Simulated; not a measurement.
BaTiO3:
```xyz
5
Lattice="0.0000 2.8291 -2.8395 0.0000 2.8291 2.8395 3.9498 0.0000 0.0000" Properties=species:S:1:pos:R:3 pbc="T T T"
Ba     0.0000     2.8291    -2.8181
Ti     1.9749     2.8291     0.0939
O      1.9749     4.2183     1.3392
O      1.9749     1.4398     1.3392
O      0.0000     2.8291    -0.0684
```

Relaxed with PBEsol.

Q: Give the optical modes at the zone centre with their infrared activity from DFPT, PBEsol in a plane-wave PAW code.

A: Transverse frequencies, without the LO–TO term; a row sums one degenerate level.

```tsv
ω (cm⁻¹)	degeneracy	IR ((D/Å)²/amu)	activity	symmetry
72i	1	75.33	IR	B1
163	1	10.35	IR	B2
167	1	5.67	IR	A1
170	1	1.81	IR	B1
240	1	52.89	IR	B2
277	1	0.75	IR	B2
281	1	40.15	IR	A1
287	1	0.00	IR-inactive	A2
295	1	2.10	IR	A1
468	1	4.18	IR	B1
476	1	9.18	IR	B2
519	1	10.87	IR	A1
```

Q: How high does the top mode go among those that the LO–TO term moves?

A: 669 cm⁻¹ for q along x, 700 cm⁻¹ for q along y, 693 cm⁻¹ for q along z.

Space group Amm2. This is a known low-temperature phase of the composition, computed here at zero pressure and temperature. The cell was relaxed with PBEsol under the symmetry of its start. At this level the phase is dynamically unstable (imaginary phonons). The run is not spin-polarised. Spin–orbit coupling is left out wherever it is not named.

Potentials: the earlier of the program's two PAW sets. The files were generated under PBE; for other functionals the program regenerates the frozen cores, and for LDA and PBEsol the local potential too.
